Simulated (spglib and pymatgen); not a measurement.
Space group R-3m, hexagonal axes (No. 166); a = 4.4954 Å, b = 4.4954 Å, c = 24.5011 Å, α = 90.00°, β = 90.00°, γ = 120.00°

```
atom  site  symmetry       x       y       z
----  ----  --------  ------  ------  ------
K       3b       -3m  0.0000  0.0000  0.5000
Y       3a       -3m  0.0000  0.0000  0.0000
Te      6c        3m  0.0000  0.0000  0.2633
```

List the spots of the zero-order Laue zone for the beam along [001].

one of each Friedel pair, out to 0.77 1/Å (kinematic intensities, thin crystal, no double diffraction; above 0.5 % of the strongest):

```tsv
hkl	g (1/Å)	d (Å)	I (%)
2 -1 0	0.445	2.248	100
110	0.445	2.248	100
1 -2 0	0.445	2.248	100
300	0.771	1.298	31
3 -3 0	0.771	1.298	31
030	0.771	1.298	31
```

Coordinates from mp-16763 of the Materials Project (computed, not measured). (spglib and pymatgen; tolerance 0.01 Å.)
